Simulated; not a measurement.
CaSi$_{3}$Pt:
```
CaSi3Pt
1.0
   -2.12876     2.12876     4.93661
    2.12876    -2.12876     4.93661
    2.12876     2.12876    -4.93661
Ca Si Pt
1 3 1
Cartesian
  0.00000   0.00000   0.02109
  0.00000   0.00000   3.96756
  2.12876   0.00000   2.58379
  0.00000   2.12876   2.58379
  0.00000   0.00000   6.35865
```

Relaxed with PBE.

Question: Which orbitals make up the states near the Fermi level in plane-wave PAW PBE?

Answer: Within 0.5 eV of the Fermi level: Si 3p 60 %, Pt 5d 12 %, Si 3s 11 %, outside the projected shells 14 %. Projections are on Löwdin-orthogonalised atomic valence shells; empty p or d shells of many metals are not among them.

Question: Tabulate the density of states.

Answer: States/eV per cell of 5 atoms, in 0.25 eV bins, energy from the Fermi level.

| E (eV) | total | Si 3p | Pt 5d | Si 3s |
|---|---|---|---|---|
| -7.85 | 1.04 | 0.29 | 0.16 | 0.51 |
| -7.60 | 1.18 | 0.31 | 0.21 | 0.57 |
| -7.35 | 1.77 | 0.42 | 0.39 | 0.83 |
| -7.10 | 1.91 | 0.42 | 0.49 | 0.87 |
| -6.85 | 1.62 | 0.38 | 0.43 | 0.72 |
| -6.60 | 1.24 | 0.37 | 0.34 | 0.44 |
| -6.35 | 0.55 | 0.32 | 0.12 | 0.02 |
| -6.10 | 0.94 | 0.47 | 0.32 | 0.05 |
| -5.85 | 1.62 | 0.77 | 0.69 | 0.07 |
| -5.60 | 4.86 | 2.10 | 2.47 | 0.09 |
| -5.35 | 4.40 | 1.43 | 2.79 | 0.07 |
| -5.10 | 5.71 | 1.57 | 3.72 | 0.20 |
| -4.85 | 4.44 | 1.13 | 3.03 | 0.10 |
| -4.60 | 4.24 | 0.99 | 2.92 | 0.08 |
| -4.35 | 4.05 | 1.07 | 2.61 | 0.08 |
| -4.10 | 4.30 | 0.75 | 3.26 | 0.13 |
| -3.85 | 2.70 | 0.71 | 1.66 | 0.17 |
| -3.60 | 2.85 | 0.89 | 1.59 | 0.20 |
| -3.35 | 2.77 | 1.01 | 1.40 | 0.19 |
| -3.10 | 3.38 | 1.41 | 1.48 | 0.27 |
| -2.85 | 2.99 | 1.47 | 1.03 | 0.26 |
| -2.60 | 1.90 | 1.04 | 0.53 | 0.15 |
| -2.35 | 2.03 | 1.22 | 0.46 | 0.15 |
| -2.10 | 2.44 | 1.43 | 0.56 | 0.20 |
| -1.85 | 2.07 | 1.21 | 0.40 | 0.21 |
| -1.60 | 2.10 | 1.23 | 0.38 | 0.23 |
| -1.35 | 2.37 | 1.35 | 0.36 | 0.34 |
| -1.10 | 2.37 | 1.37 | 0.34 | 0.33 |
| -0.85 | 2.14 | 1.24 | 0.30 | 0.28 |
| -0.60 | 1.77 | 1.04 | 0.22 | 0.21 |
| -0.35 | 1.48 | 0.89 | 0.18 | 0.16 |
| -0.10 | 1.43 | 0.87 | 0.18 | 0.14 |
| 0.15 | 1.44 | 0.87 | 0.18 | 0.14 |
| 0.40 | 1.64 | 0.93 | 0.19 | 0.20 |
| 0.65 | 1.37 | 0.73 | 0.15 | 0.20 |
| 0.90 | 1.03 | 0.54 | 0.09 | 0.14 |
| 1.15 | 1.01 | 0.50 | 0.06 | 0.12 |
| 1.40 | 1.35 | 0.57 | 0.07 | 0.14 |
| 1.65 | 1.90 | 0.68 | 0.11 | 0.24 |
| 1.90 | 2.56 | 0.86 | 0.21 | 0.48 |
| 2.15 | 3.04 | 1.07 | 0.25 | 0.52 |
| 2.40 | 3.46 | 1.22 | 0.21 | 0.35 |
| 2.65 | 4.19 | 1.33 | 0.21 | 0.35 |
| 2.90 | 4.23 | 1.40 | 0.20 | 0.33 |
| 3.15 | 3.81 | 1.30 | 0.15 | 0.30 |
| 3.40 | 4.36 | 1.41 | 0.14 | 0.31 |
| 3.65 | 4.52 | 1.35 | 0.12 | 0.27 |
| 3.90 | 4.49 | 1.13 | 0.11 | 0.24 |
| 4.15 | 4.39 | 0.83 | 0.08 | 0.17 |
| 4.40 | 4.71 | 0.68 | 0.08 | 0.15 |
| 4.65 | 4.50 | 0.87 | 0.09 | 0.19 |

Space group I4mm. The first step of the workflow began from a Materials Project structure, measured or hypothetical; the Crystallography Open Database copy checked does not list it. Its standing as an ambient phase is unchecked. The PBE relaxation kept the symmetry of its start; of distortions, only those at the zone centre were tested. No spin polarisation was allowed. Scalar-relativistic: spin–orbit coupling is off unless named, which matters more the heavier the elements.

Potentials: the later of the program's two PAW sets.
